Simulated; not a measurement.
Relaxed Mg3Sb2 (A-La2O3 type, space group P-3m1):

```
CELL_PARAMETERS angstrom
      9.19183     0.00000     0.00000
     -2.29796     3.98018     0.00000
      0.00000     0.00000     7.27158
ATOMIC_POSITIONS crystal
  Sb 0.16667 0.66667 0.22580
  Sb 0.66667 0.66667 0.22580
  Sb 0.33333 0.33333 0.77420
  Sb 0.83333 0.33333 0.77420
  Mg 0.00000 0.00000 0.00000
  Mg 0.50000 0.00000 0.00000
  Mg 0.16667 0.66667 0.63237
  Mg 0.66667 0.66667 0.63237
  Mg 0.33333 0.33333 0.36763
  Mg 0.83333 0.33333 0.36763
```

The atoms are displaced by Q × the pattern below (from a DFPT mode at M = (0.5, 0.0, 0.0), largest move 1; Q in Å), at fixed cell. (q is in reciprocal vectors of the primitive cell; the cell shown is doubled to hold the pattern.)

```
atom       x       y      z
----  ------  ------  -----
Sb1   -0.477   0.826  0.000
Sb2    0.477  -0.826  0.000
Sb3   -0.477   0.826  0.000
Sb4    0.477  -0.826  0.000
Mg7   -0.500   0.866  0.000
Mg8    0.500  -0.866  0.000
Mg9   -0.500   0.866  0.000
Mg10   0.500  -0.866  0.000
```

Atoms not listed stay in place.

These are PBE (plane waves to 420 eV, PAW, scalar-relativistic) values and carry that method's errors. k mesh 6×12×7 (Γ-centred), Fermi-Dirac smearing 0.05 eV. E stands for the smeared free energy. Mg3Sb2 was relaxed with its symmetry unable to fall. Spin-orbit coupling is left out, though Sb is heavy. ΔE is measured from the undisplaced structure.

```
Q (Å)   ΔE (meV/cell)
------  -------------
-0.180           26.0
-0.150           16.7
-0.120            9.9
-0.090       withheld
-0.060            2.2
-0.030            0.5
0.000             0.0
0.030             0.5
0.060             2.2
0.090        withheld
0.120             9.9
0.150            16.7
0.180            26.0
```

Task: Fit an even polynomial form (powers 2, 4) to the given rows and predict ΔE at Q = -0.090.

Result: Least squares on the 11 given rows: ΔE = (597.6)·Q² + (6339)·Q⁴, in meV/cell with Q in Å; root-mean-square residual 0.03 meV/cell. At -0.090 the fit gives 5.3 meV/cell; the calculation gives 5.3 meV/cell, the same to the digits shown. The quadratic term alone would give 4.8 meV/cell.

(A displaced cell: forces are minus the slopes of the energy, force constants its curvatures, and phonons follow from these.)
